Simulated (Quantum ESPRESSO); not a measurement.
```
Rb2ZrF6
1.0
    6.17157     0.00000     0.00000
   -3.08579     5.34474     0.00000
    0.00000     0.00000     4.66760
Rb Zr F
2 1 6
Direct
  0.33333   0.66667   0.70513
  0.66667   0.33333   0.29487
  0.00000   0.00000   0.00000
  0.84074   0.15926   0.76642
  0.15926   0.84074   0.23358
  0.84074   0.68149   0.76642
  0.15926   0.31851   0.23358
  0.31851   0.15926   0.76642
  0.68149   0.84074   0.23358
```
The cell was made here from a computed Materials Project entry: strained by -2 % along the unique axis and by +1 % across it, atoms relaxed (PBE without dispersion, pw.x of a modified build of Quantum ESPRESSO, symmetry kept). The parent is Rb2ZrF6 in P-3m1; whether this form has been observed was not checked. Stability against distortions was not tested. The run has no spin polarisation.

A lattice sum over point charges, one formal value an element (Rb +1, Zr +4, F -1), with no Sternheimer factor, costs far less than a self-consistent run. Taken along the main axis of each site's self-consistent tensor, it gives:

```
site                        V along that axis, point charges (a.u.)
--------------------------  ---------------------------------------
Rb (atoms 1, 2)                                              -0.009
Zr (atom 3)                                                   0.008
F (atoms 4, 5, 6, 7, 8, 9)                                    0.124
```

Task: How do the values of the PAW reconstruction of the field gradient on a scalar-relativistic PBE ground state (Quantum ESPRESSO, JTH datasets) compare?

Result: 
| site | Vzz, PAW (a.u.) | PAW over point charges |
|---|---|---|
| Rb | -0.189 | 21 |
| Zr | 0.589 | 69 |
| F | 0.222 | 1.8 |
  Cores are frozen. Against all-electron runs on small test molecules, this scheme's |Vzz| missed by −6 to +4 % (−29 % in KF) on F. Rb, Zr had no test against all-electron runs.
